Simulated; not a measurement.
# From formation energies to a reaction energy: BiSbS

These are results of DFT PBE, scalar-relativistic, plane waves, PAW, not measurements. All cells share a 420 eV cutoff and Γ-centred k meshes spaced at most about 0.3 Å⁻¹ (about 0.25 or finer for metals, 2π included). No spin polarisation.

The zero of energy is the elements' standard structures at the same level; no fitted shifts are applied.

Temperature and zero-point effects are left out. Weakly bound directions are ill-defined at this level, which has no dispersion term (Bi2S3 Pnma). Spin–orbit coupling, which can matter for Bi and Sb, is left out. The reference form of S is held partly by dispersion forces, which this level lacks.

A trial structure of BiSbS (reached from: LaClO type (P4/nmm); relaxed: space group P4/nmm (No. 129), a = 4.364 Å, c = 8.697 Å) has a formation energy of 0.155 eV/atom. At its composition the lowest mixture among the elements and 8 reference phases computed alike (others may be missing) consists of these:

```tsv
phase	source	ΔE_f (eV/atom)
Sb (solid)	element	-0.002
Bi2S3 (Pnma)	Materials Project	-0.362
BiSb (R3m)	Materials Project	-0.008
```

The lowest database cell of Sb (-0.002) lies slightly below the reference, hence the non-zero entry.

Problem. Write the balanced decomposition and find its energy per atom, per formula unit and per mole of formula units.

Solution. Balancing Bi, Sb and S gives 3 BiSbS → 2 Sb + Bi2S3 + BiSb. The left side holds 9 atoms, and the products take 2/9 (Sb), 5/9 (Bi2S3) and 2/9 (BiSb) of them. The mixture therefore lies at 2/9 × (-0.002) + 5/9 × (-0.362) + 2/9 × (-0.008) = -0.203 eV/atom. The reaction energy is -0.203 − (0.155) = -0.358 eV/atom. Times 3 atoms that is -1.074 eV per BiSbS, and times 96.485 it is -104 kJ per mole of BiSbS. Decomposition is downhill, so the trial structure is unstable against this mixture.
